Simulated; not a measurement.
ThAuSi (BaPtSb-type structure)

**The experiment.** The Crystallography Open Database holds a cell as deposited of hexagonal ThAuSi (space group P-6m2), temperature not stated (1994, doi:10.1016/0925-8388(94)90021-3): a, c = 4.260, 4.164 Å, 21.81 Å³/atom.

Computed with an electronic-structure code (plane waves, PAW, 500 eV cutoff): r²SCAN, scalar-relativistic, no spin polarisation, Γ-centred 10×10×8 mesh, 0.05 eV Gaussian smearing. The datasets are the program's generated set soft_2.

```xyz
3
Lattice="4.2823 0.0000 0.0000 -2.1412 3.7086 0.0000 0.0000 0.0000 4.2101" Properties=species:S:1:pos:R:3 pbc="T T T"
Th    0.0000    0.0000    0.0000
Au    2.1412    1.2362    2.1050
Si    0.0000    2.4724    2.1050
```

The start was a prototype's sites filled with these elements; the Crystallography Open Database holds the compound in this structure.

The cell above was scaled in volume, and shape and atoms were relaxed at each volume within its symmetry. Energies are counted from the cell above.

The cell is relaxed to zero pressure at this level.

| V (Å³/atom) | ΔE (meV/atom) | P from the stress (GPa) |
| --- | --- | --- |
| 21.396 | 15.18 | 5.56 |
| 21.842 | 3.68 | 2.66 |
| 22.288 | 0.00 | 0.00 |
| 22.733 | 3.40 | -2.41 |
| 23.179 | 13.17 | -4.58 |
| 23.848 | 38.35 | -7.42 |

Question: Do the energies and the pressures agree? Compare −ΔE/ΔV between neighbouring points (1 meV/Å³ = 0.1602 GPa) with the mean of their pressures.

Answer: 
```json
{"interval (Å³/atom)": "21.40 to 21.84", "−ΔE/ΔV (GPa)": "4.1", "mean P (GPa)": "4.1"}
{"interval (Å³/atom)": "21.84 to 22.29", "−ΔE/ΔV (GPa)": "1.3", "mean P (GPa)": "1.3"}
{"interval (Å³/atom)": "22.29 to 22.73", "−ΔE/ΔV (GPa)": "-1.2", "mean P (GPa)": "-1.2"}
{"interval (Å³/atom)": "22.73 to 23.18", "−ΔE/ΔV (GPa)": "-3.5", "mean P (GPa)": "-3.5"}
{"interval (Å³/atom)": "23.18 to 23.85", "−ΔE/ΔV (GPa)": "-6.0", "mean P (GPa)": "-6.0"}
```
They differ by 0.04 GPa at most.

Question: What do the two routes give for V0, B0 and B0′?

Answer: A third-order Birch–Murnaghan fit of the energies: V0 = 22.29 Å³/atom, B0 = 127 GPa, B0′ = 4.3. A polynomial of P in ln V, with B = −dP/d ln V at P = 0: V0 = 22.29 Å³/atom, B0 = 127 GPa, B0′ = 3.8. B0′ isn't converged to its last digit.

B0·V0 = 126.7 GPa × 22.29 Å³ = 17.63 eV/atom sets the scale: near the minimum ΔE ≈ ½ B0 V0 x², with x = V/V0 − 1, and a pressure of 1.3 GPa squeezes the volume by about 1 %. At the ends of the curve: x = −4.0 % predicts 14.1 meV/atom and the run gives 15.2; x = +7.0 % predicts 43.2 meV/atom and the run gives 38.3. The lopsidedness is anharmonic: atoms resist being pushed together more than being pulled apart.

**Comparison.** The computed cell (4.282, 4.210 Å, 22.29 Å³/atom) differs from the database's by +2.2 % in volume, about +0.7 % in length. The static lattice lacks zero-point motion and thermal expansion, roughly 0.4 to 1.1 % in volume at 300 K (room temperature assumed) by Grüneisen's rule, γ·3k_BT/(B0·V0) with γ of 1 to 2.5, so this level's own overestimate is larger than the figure, nearer 2.6 to 3.3 %. Spin–orbit coupling, left out, also moves the volume of such heavy elements' compounds.

No spin–orbit coupling, a notable omission for heavy elements. The cell is a metal with an odd number of electrons, and spin polarisation wasn't tried.

Wall time of the runs with 3 atoms in the input, where recorded: r2SCAN fixed-volume relaxation (5 runs), 10 to 14 s each; r2SCAN single point, 18 s. They ran on 4 threads of Intel Xeon 6975P-C (Granite Rapids). Launch command: `dft run input.yaml --threads 4 --pin off --max-ram 8192MiB --backend cpu --events-out ev --progress --plain --runs-dir out`. The times give a sense of scale, and aren't a controlled comparison. The hosts were shared, and the program was a development build.
